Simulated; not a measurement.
Clean, relaxed (001) surface of Ti2C, space group R-3m (No. 166) (top face towards +c; atoms held fixed, by place in the list: 1, 2, 3):

```yaml
crystal:
  lattice:
    - [3.08351, 0.00000, 0.00000]
    - [-1.54176, 2.67040, 0.00000]
    - [0.00000, 0.00000, 24.10510]
  atoms:
    - { symbol: Ti, position: [0.33333, 0.66667, 0.35262] }
    - { symbol: C, position: [0.00000, 0.00000, 0.39987] }
    - { symbol: Ti, position: [0.66667, 0.33333, 0.44712] }
    - { symbol: Ti, position: [0.00000, 0.00000, 0.55151] }
    - { symbol: C, position: [0.66667, 0.33333, 0.60030] }
    - { symbol: Ti, position: [0.33333, 0.66667, 0.64551] }
```

Theory: DFT PBE, scalar-relativistic, plane waves, PAW. Settings: cutoff 420 eV, Γ-centred mesh 12×12×1 on the computed 6-atom cell, Gaussian smearing of 0.10 eV; no spin polarisation. A dipole correction removes the field between periodic images along c.

E_ads counts from the clean slab and the free adsorbate (spin-polarised where it has unpaired electrons); negative means bound. With the adsorbate the cell is lengthened along c to keep the vacuum.

Q: CH is put at the bridge (Ti-Ti) at (0.83, 0.67) site, one adsorbate per 8.2 Å². What structure does it relax to?

A: E_ads = -5.82 eV. Contacts: C–Ti 1.99 Å. Bonds within the adsorbate: C–H 1.10 Å.

```yaml
crystal:
  lattice:
    - [3.08351, 0.00000, 0.00000]
    - [-1.54176, 2.67040, 0.00000]
    - [0.00000, 0.00000, 27.20510]
  atoms:
    - { symbol: Ti, position: [0.33333, 0.66667, 0.31244] }
    - { symbol: C, position: [0.00000, 0.00000, 0.35430] }
    - { symbol: Ti, position: [0.66667, 0.33333, 0.39617] }
    - { symbol: Ti, position: [0.00335, 0.00670, 0.49186] }
    - { symbol: C, position: [0.66644, 0.33288, 0.52880] }
    - { symbol: Ti, position: [0.35476, 0.70951, 0.58047] }
    - { symbol: C, position: [0.90610, 0.81220, 0.62564] }
    - { symbol: H, position: [0.91299, 0.82599, 0.66590] }
```

Each end is the local minimum or symmetric point that its start leads to. The slab is only 7.1 Å thick, so the energies aren't converged with thickness.

The adsorbed runs have no spin polarisation, so weakly bound open-shell ends lie too high.

Wall time of the runs, where recorded: PBE cell relaxation (3 atoms), 68 s; PBE relaxation (5 runs, 2 to 8 atoms), 26 s to 7.6 min each. They ran on one thread of Intel Xeon 6975P-C (Granite Rapids) or Intel Xeon at 2.7 GHz (where recorded). Launch command of the longest: `dft run input.yaml --threads 1 --pin off --max-ram 2560MiB --backend cpu --events-out ev --progress --plain --runs-dir out`. The times give a sense of scale, and aren't a controlled comparison. Some hosts were shared with other jobs. The program was a development build.
